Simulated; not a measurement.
An input:

Input:
```yaml
crystal:
  lattice:
    - [3.1691908421, 0.0, 0.0]
    - [-1.584595421, 2.7445997787, 0.0]
    - [0.0, 0.0, 3.0025190324]
  atoms:
    - { symbol: Sn, position: [0.0, 0.0, 0.0] }
kpoints:
  mp_grid: { grid: [15, 15, 14] }
basis: { xc_grid: 2 }
hamiltonian:
  xc: lda
  pseudopotentials: { kind: paw }
scf:
  occupations: { method: gaussian, width: 0.1 }
relax:
  f_tol: 0.01
  max_steps: 60
  cell: { stress_tol: 0.008 }
output: { eigenvalues: true }
```

How many symmetry operations and irreducible k-points will the run report?

24 operations, 216 of 3150 k-points.

With a cutoff of 420 eV, how many plane waves at Γ?

527.

It took around 15 core-seconds (rough) on shared server cores.

Space group P6/mmm (simple hexagonal). The start of the workflow was typed in or built on a structure type; neither database checked (COD, Materials Project) lists it. It is not the phase usual at ambient conditions (space group No. 141). Symmetry was held in the LDA relaxation; whether a distortion lowers the energy is not shown. Spin–orbit coupling is left out wherever it is not named.

Potentials: the later of the program's two PAW sets.

The program is a plane-wave DFT code.
